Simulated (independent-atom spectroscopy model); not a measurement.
Electron backscattering and penetration of Mg₂TeS

Material: Mg₂TeS, density 3.037 g/cm³ (from a DFT-relaxed cell). Monte Carlo simulation with 6000 electron tracks, free-atom Dirac elastic cross sections and the Joy-Luo stopping power; no straggling, secondaries or channelling.

Beam tilt 30° from the normal.

```csv
beam (keV),backscatter coefficient,mean exit energy / beam energy,depth holding 99 % of tracks (nm),median deposition depth (nm),radius holding 90 % of exits (nm)
2,0.34,0.69,84,24,44
3,0.33,0.70,150,44,79
30,0.36,0.72,5900,1800,3500
```

Run: 0.93 s of CPU time on 1 thread of Intel(R) Xeon(R) Processor @ 2.60GHz (shared host), peak memory 0.87 GiB.
